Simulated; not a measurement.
According to DFT-PBEsol with PAW potentials, PtW in the L1₀ or tetragonal B2 structure (P4/mmm) relaxes to a = 2.714 Å, c = 4.100 Å. Pt has 12 nearest neighbours from 2.71 Å (cuboctahedral); W has 12 nearest neighbours from 2.71 Å (cuboctahedral). Against the elements it lies at -0.20 eV/atom, with no fitted shifts.

Electronic character: metallic (no gap). Gap from PBEsol with spin–orbit coupling: none (metallic).

An equation-of-state fit gives a bulk modulus of 323 GPa. The relaxed-ion elastic constants in GPa are C11 = 648, C12 = 95.0, C13 = 226, C33 = 520, C44 = 207, C66 = 69.7. The elastic constants imply a Debye temperature near 376 K. The highest mode at Γ lies at 165 cm⁻¹.

The start of the workflow was typed in or built on a structure type; neither database checked (COD, Materials Project) lists it. Its standing as an ambient phase is unchecked. Symmetry was held in the PBEsol relaxation; of distortions, only those at the zone centre were tested. The run is not spin-polarised. As this level gives no gap, shear constants depend on the k-mesh and smearing (Fermi–Dirac, 0.1 eV here). As this level gives no gap, phonon frequencies hold no LO–TO term and depend on the k-mesh and smearing (Fermi–Dirac, 0.1 eV here). Axis ratios of metals converge slowly with the k-mesh, so a and c are less sure than the volume. On the denser mesh and wider smearing of the elastic run this cell carries a stress of 0.3 GPa. The references are the lowest solids computed at this level, not always the standard phases. Spin–orbit coupling is left out wherever it is not named.

Potentials: the earlier of the program's two PAW sets. The files were generated under PBE; for other functionals the program regenerates the frozen cores, and for LDA and PBEsol the local potential too.
